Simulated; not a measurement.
RhCl$_{3}$:
```cif
data_Cl12Rh4
_chemical_formula_sum 'Rh4 Cl12'
_space_group_name_H-M_alt 'C2/m'
_space_group_IT_number 12
_space_group_name_Hall '-C 2y'
_cell_length_a 5.97703
_cell_length_b 10.35315
_cell_length_c 6.02727
_cell_angle_alpha 90.000
_cell_angle_beta 108.333
_cell_angle_gamma 90.000
loop_
_atom_site_label
_atom_site_type_symbol
_atom_site_symmetry_multiplicity
_atom_site_Wyckoff_symbol
_atom_site_fract_x
_atom_site_fract_y
_atom_site_fract_z
_atom_site_occupancy
Rh1 Rh 4 g 0.00000 0.16661 0.00000 1
Cl1 Cl 8 j 0.24735 0.32505 0.22890 1
Cl2 Cl 4 i 0.22234 0.00000 0.23055 1
```
(The calculation used a cell of 8 atoms; values per cell refer to that cell.)

Relaxed at zero pressure with the unnamed program at the r²SCAN+D4 level (PAW).

Problem. The volume is raised by 6 % and shape and atoms relax at that volume. What pressure results, and how do the axes share the change?

Solution. -0.8 GPa; a 0.6 %, b 0.6 %, c 4.3 %; the energy rises by 4 meV/atom.

Problem. The gap sampled on the k-mesh is 1.83 eV before. And after?

Solution. 1.86 eV.

Problem. Give the new structure.

Solution. 
Space group C2/m (No. 12); a = 6.0129 Å, b = 10.4143 Å, c = 6.2861 Å, α = γ = 90.00°, β = 107.56°

```csv
atom,site,symmetry,x,y,z
Rh,4g,2,0.0000,0.1667,0.0000
Cl,8j,1,0.2450,0.3240,0.2190
Cl,4i,m,0.2170,0.0000,0.2197
```

The phase is kept; no other phase was compared at this pressure.

The first step of the workflow began from a Materials Project structure, measured or hypothetical; the Crystallography Open Database files this formula in space group No. 12, but the cells were not matched. Its standing as an ambient phase is unchecked. Symmetry was held in the r²SCAN+D4 relaxation; its stability against distortions is not shown here. The run is not spin-polarised. Scalar-relativistic: spin–orbit coupling is off unless named, which matters more the heavier the elements.

Potentials: the later of the program's two PAW sets.
